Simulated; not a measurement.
# Property card for two-dimensional Nb$_{2}$OTe$_{2}$

Nb₂OTe₂:
```
Nb2OTe2
1.0
    4.16574     0.00000     0.00000
    0.00000     4.16574     0.00000
    0.00000     0.00000    34.00000
O Nb Te
1 2 2
Direct
  0.00000   0.00000   0.50000
  0.50000   0.00000   0.50000
  0.00000   0.50000   0.50000
  0.50000   0.50000   0.56028
  0.50000   0.50000   0.43972
```
The layer is periodic in x and y and isolated along z.

Method: plane-wave PAW PBE. Lattice and atoms are relaxed at this level; other levels are named.

Structure:

- In-plane lattice = a = 4.166 Å
- Distance between the outermost nuclei = 4.10 Å

Electronic structure:

Electronic character: metallic
Work function: 4.41 eV
Gap with spin–orbit coupling: none

Phonons:

* **Highest zone-centre frequency**: 517 cm^-1
* **Dynamical stability at Γ**: unstable, down to 80i cm⁻¹

Space group P4/mmm (V2Se2O-type). The layer was typed in or built on a layer type; whether it exists free-standing was not checked. The PBE relaxation kept the symmetry of its start. The workflow began spin-polarised and lost its moments. As this level gives no gap, phonon frequencies hold no LO–TO term and depend on the k-mesh and smearing (Fermi–Dirac, 0.1 eV here). Scalar-relativistic: spin–orbit coupling is off unless named, which matters more the heavier the elements.

Potentials: the later of the program's two PAW sets.
